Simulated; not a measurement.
# Relaxing a structure of AlFe

The start is a relaxed AlFe cell deformed by the Cartesian strain tensor (xx, yy, zz, yz, xz, xy) = (0.004, 0.079, 0.181, -0.090, -0.015, 0.021). The structure is fully relaxed (lattice and positions, P = 0) with PBEsol (plane waves to 420 eV, PAW, scalar-relativistic). The first steps use a coarse 11×11×10 k-mesh.

Input geometry:
```yaml
crystal:
  lattice:
    - [2.85684, 0.05833, -0.04410]
    - [0.05833, 3.07025, -0.25609]
    - [-0.04410, -0.25609, 3.36049]
  atoms:
    - { symbol: Al, position: [0.00000, 0.00000, 0.00000] }
    - { symbol: Fe, position: [0.50000, 0.50000, 0.50000] }
```
Spin-polarised start, with parallel moments on Fe.

Volume change: -21.3 %, from 14.64 to 11.52 Å³/atom
Relative to the parent: It relaxes back to the parent, Pm-3m (No. 221)
Moments at the end: net 0.34 μB/atom, ferromagnetic
Optimiser moves: 12

Final values are on a 16×16×16 k-mesh of the relaxed cell. Spin state reached: ferromagnetic (net 0.34 μB/atom), from parallel starting moments; other spin orders were not run from this start.

The run could not lose the symmetry of its start.

All atoms sit on sites fixed by symmetry, so only the cell could relax.
